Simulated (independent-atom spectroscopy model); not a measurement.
## Photoelectron survey of EuInPt

Material: EuInPt, density 10.873 g/cm³ (from a DFT-relaxed cell). Peak areas are calculated for a homogeneous solid (computed cross sections, dipole angular factors, TPP-2M paths, tabulated binding energies of the elements, no chemical shifts). The TPP-2M gap parameter is set to 0, which shortens the paths if the solid is an insulator. At this photon energy non-dipole terms are ignored and TPP-2M is extrapolated. Listed are full shells bound by more than 14 eV, with kinetic energy above 150 eV and area above 1 % of the strongest (a doublet is listed only if both partners pass the cuts on binding and kinetic energy, and then whole if its stronger partner passes 1 %); Auger lines and the 2s levels of N, O and F are left out, and shallow levels are bands in real solids.

Conditions: photon energy 5414.7 eV, 90° between source and analyser.

```tsv
binding energy (eV)	assignment	relative intensity
16.9	In 4d5/2	1.1
17.7	In 4d3/2	0.81
22.0	Eu 5p	3.2
32.0	Eu 5s	1.4
51.7	Pt 5p3/2	5.2
65.3	Pt 5p1/2	2.9
71.2	Pt 4f7/2	3.9
73.5	In 4p	7.4
74.5	Pt 4f5/2	3.2
101.7	Pt 5s	2.9
122.9	In 4s	3.7
127.7	Eu 4d5/2	8.0
133.0	Eu 4d3/2	5.9
257.0	Eu 4p3/2	14.6
284.0	Eu 4p1/2	8.0
314.6	Pt 4d5/2	25.7
331.6	Pt 4d3/2	19.4
360.0	Eu 4s	8.0
443.9	In 3d5/2	8.6
451.4	In 3d3/2	6.2
519.4	Pt 4p3/2	29.0
609.1	Pt 4p1/2	15.1
665.3	In 3p3/2	25.2
703.2	In 3p1/2	13.8
725.4	Pt 4s	12.6
827.2	In 3s	16.1
1127.5	Eu 3d5/2	38.0
1158.6	Eu 3d3/2	27.9
1481.0	Eu 3p3/2	54.9
1614.0	Eu 3p1/2	28.8
1800.0	Eu 3s	24.3
2122.0	Pt 3d5/2	100.0
2202.0	Pt 3d3/2	73.1
2645.0	Pt 3p3/2	76.2
3027.0	Pt 3p1/2	33.4
3296.0	Pt 3s	22.5
3730.0	In 2p3/2	77.6
3938.0	In 2p1/2	38.7
4238.0	In 2s	25.4
```
